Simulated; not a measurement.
Task: Each is relaxed and computed with an electronic-structure code at the PBEsol level (PAW). Which is the only metal?
A. Si3N4, P6_3/m (Si on 6h, N on 2d, N on 6h)
B. MgO, CsCl type
C. ScSi, CsCl type
D. CaO, CsCl type

Result: C, ScSi, CsCl type. ScSi: metal; CaO: gap 2.69 eV (indirect); MgO: gap 2.47 eV (indirect); Si3N4: gap 4.19 eV (indirect). Constructed cells (a structure type filled with these elements, in neither database checked): ScSi, CsCl type. Not the usual ambient phase: CaO, CsCl type; MgO, CsCl type. Unstable at this level: ScSi, CsCl type; CaO, CsCl type; MgO, CsCl type. All cells were relaxed under the symmetry of their starts (and spin orders); stability against distortions was not tested throughout. Rows with no word on spin ran without spin polarisation.

Potentials: the earlier of the program's two PAW sets. The files were generated under PBE; for other functionals the program regenerates the frozen cores, and for LDA and PBEsol the local potential too.
